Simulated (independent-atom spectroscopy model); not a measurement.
PdPb₂Br₆: X-ray fluorescence

Material: PdPb₂Br₆, density 6.097 g/cm³ (from a DFT-relaxed cell). Calculated with the Sherman equation for a thick sample under monochromatic light: primary fluorescence only, ideal detector. Only a fixed set of main lines is modelled (Kα, Kβ; from Sc Lℓ, Lη, Lα, Lβ1-4,6,15, Lγ1-3; from Gd Mα and Mβ, which are rough), and Siegbahn partners within 80 eV are merged at their weighted mean. Lines under 1 keV or 0.3 % are left out.

Input settings:

```yaml
task: "xrf"
elements: ["Pd", "Pb", "Br"]
counts: [1, 2, 6]
density: 6.097   # g/cm^3
photon_energy: 20.216   # keV
incidence_angle: 45   # deg
take_off_angle: 45   # deg
```

Conditions: 20.216 keV photons, incidence 45°, take-off 45° from the surface.

| energy (keV) | assignment | relative intensity | depth (μm) |
| --- | --- | --- | --- |
| 2.347 | Pb Mα1,2 | 0.43 | 0.72 |
| 9.184 | Pb Lℓ | 1.4 | 6.7 |
| 10.450 | Pb Lα2 | 3.4 | 8.2 |
| 10.551 | Pb Lα1 | 30.2 | 8.4 |
| 11.349 | Pb Lη | 0.58 | 9.2 |
| 11.908 | Br Kα1,2 | 100.0 | 9.8 |
| 12.142 | Pb Lβ6 | 0.53 | 10 |
| 12.307 | Pb Lβ4 | 2.2 | 10 |
| 12.614 | Pb Lβ1 | 24.3 | 11 |
| 12.620 | Pb Lβ2,15 | 8.2 | 11 |
| 12.794 | Pb Lβ3 | 2.5 | 11 |
| 13.290 | Br Kβ1,3 | 12.7 | 8.2 |
| 13.469 | Br Kβ2 | 0.98 | 8.4 |
| 14.765 | Pb Lγ1 | 3.2 | 6.9 |
| 15.097 | Pb Lγ2 | 0.39 | 7.1 |
| 15.216 | Pb Lγ3 | 0.43 | 6.5 |

The depth is the 1/e sampling depth of each line in this geometry.

No peak is listed for Pd: its lines are not excited, lie outside the range or fall under the cut.
